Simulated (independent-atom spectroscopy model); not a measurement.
## Electron-excited X-ray lines of Li₃VO₄

Material: Li₃VO₄, density 2.646 g/cm³ (from a cell in the Crystallography Open Database). Calculated thin-foil intensities (RBEB ionisation, xraylib yields and rates) for an ideal detector. Only a fixed set of main lines is modelled (Kα, Kβ; from Sc Lℓ, Lη, Lα, Lβ1-4,6,15, Lγ1-3; from Gd Mα and Mβ, which are rough), and Siegbahn partners within 80 eV are merged at their weighted mean. Lines under 0.5 % are left out.

Conditions: 120 keV beam, spectrum up to 20 keV.

```
energy (keV)  assignment  relative intensity
       0.446        V Lℓ                 4.8
       0.454        V Lη                 1.6
       0.511     V Lα1,2                19.0
       0.518       V Lβ1                 6.6
       0.525     O Kα1,2               100.0
       0.590     V Lβ3,4                 1.7
       4.950     V Kα1,2                47.1
       5.427     V Kβ1,3                 6.2
```

Q: How do the shares of the listed intensity compare with the atomic fractions?

A: O: 53.5 % of the intensity, 50.0 % of the atoms; V: 46.5 % of the intensity, 12.5 % of the atoms. Ionisation cross sections and fluorescence yields differ from line to line. No peak is listed for Li (not excited, outside the range or under the cut).
